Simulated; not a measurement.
SiO2:
```yaml
crystal:
  lattice:
    - [4.19451, 0.00000, 0.00000]
    - [0.00000, 4.19451, 0.00000]
    - [0.00000, 0.00000, 2.67822]
  atoms:
    - { symbol: Si, position: [0.50000, 0.50000, 0.50000] }
    - { symbol: Si, position: [0.00000, 0.00000, 0.00000] }
    - { symbol: O, position: [0.69395, 0.69395, 0.00000] }
    - { symbol: O, position: [0.30605, 0.30605, 0.00000] }
    - { symbol: O, position: [0.80605, 0.19395, 0.50000] }
    - { symbol: O, position: [0.19395, 0.80605, 0.50000] }
```

This is the PBEsol-relaxed structure. Cartesian axes are those of the cell as given.

Problem. All from plane-wave PAW PBEsol, unless another level is named. Give the Young's modulus.

Solution. 508 GPa.

Problem. What about the elastic constants (relaxed ions, GPa)?

Solution. C11 = 420, C12 = 196, C13 = 187, C33 = 716, C44 = 239, C66 = 307.

Space group P4_2/mnm (rutile). This is a known high-pressure phase of the composition, computed here at zero pressure and temperature. Symmetry was held in the PBEsol relaxation; its stability against distortions is not shown here.

Potentials: the earlier of the program's two PAW sets. The files were generated under PBE; for other functionals the program regenerates the frozen cores, and for LDA and PBEsol the local potential too.
